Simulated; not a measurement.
Si₃N₄ in space group Fd-3m (No. 227; Si on 16c, Si on 8b, N on 32e) at seven volumes, PBE in a plane-wave PAW code, atoms relaxed in a fixed cubic cell at each. One row is withheld.

```tsv
V (Å³/atom)	P (GPa)	gap on the k-mesh (eV)
7.680	?	?
7.933	20.62	3.59
8.186	9.52	3.46
8.439	0.00	3.34
8.693	-8.15	3.23
8.946	-15.11	3.12
9.199	-21.05	3.01
```

Fit the shown pressures and predict the withheld one.

Third-order Birch–Murnaghan: P = (3/2)B₀(x^(7/2) − x^(5/2))[1 + (3/4)(B′ − 4)(x − 1)] with x = (V₀/V)^(2/3). Least squares on the six rows gives V₀ = 8.439 Å³/atom, B₀ = 292.7 GPa, B′ = 4.21. At V = 7.680, x = 1.0648 and P = 33.65 GPa. The run itself gave 33.59 GPa.

Do the same for the gap.

A parabola in y = ln(V/V₀) gives E_g = 3.34 + (-3.9)y + (1)y² eV; at y = -0.0942 that is 3.72 eV. The run gave 3.72 eV.

Symmetry was held in the PBE relaxation.

Potentials: the later of the program's two PAW sets.
